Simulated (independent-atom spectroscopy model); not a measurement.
Model calculation of the specular X-ray reflectivity by Parratt recursion with Névot-Croce roughness and Henke factors; no beam divergence or background; θ is the grazing angle of incidence, not 2θ. Photon energy 8047.8 eV (λ = 1.5406 Å).

Task: A film of HfN lies on Al₂O₃ (density 3.95 g/cm³, roughness 0.71 nm). What thickness, density and surface roughness give this curve?

(θ (°), log₁₀ R): (0.090, -0.01), (0.130, -0.02), (0.170, -0.03), (0.210, -0.03), (0.250, -0.04), (0.290, -0.05), (0.330, -0.07), (0.370, -0.10), (0.410, -0.15), (0.450, -0.34), (0.490, -1.01), (0.530, -0.87), (0.570, -1.32), (0.610, -1.76), (0.650, -1.43), (0.690, -1.58), (0.730, -2.18), (0.770, -2.21), (0.810, -1.93), (0.850, -2.04), (0.890, -2.52), (0.930, -2.74), (0.970, -2.40), (1.010, -2.38), (1.050, -2.68), (1.090, -3.12), (1.130, -2.92), (1.170, -2.74), (1.210, -2.84), (1.250, -3.20), (1.290, -3.40), (1.330, -3.16), (1.370, -3.09), (1.410, -3.26), (1.450, -3.58), (1.490, -3.62), (1.530, -3.44), (1.570, -3.43), (1.610, -3.62), (1.650, -3.87)

Result: The curve was made with thickness 22.1 nm, density 12.35 g/cm³ and roughness 0.33 nm. In a fit the fringe spacing fixes the thickness, the fringe contrast, and the critical angle where the film's is the higher one, the density, and the decay at high angle the roughness. Three successive clear minima on this grid, from 1.09° to 1.49°, give λ/(2Δsin θ) ≈ 22 nm without a refraction correction.
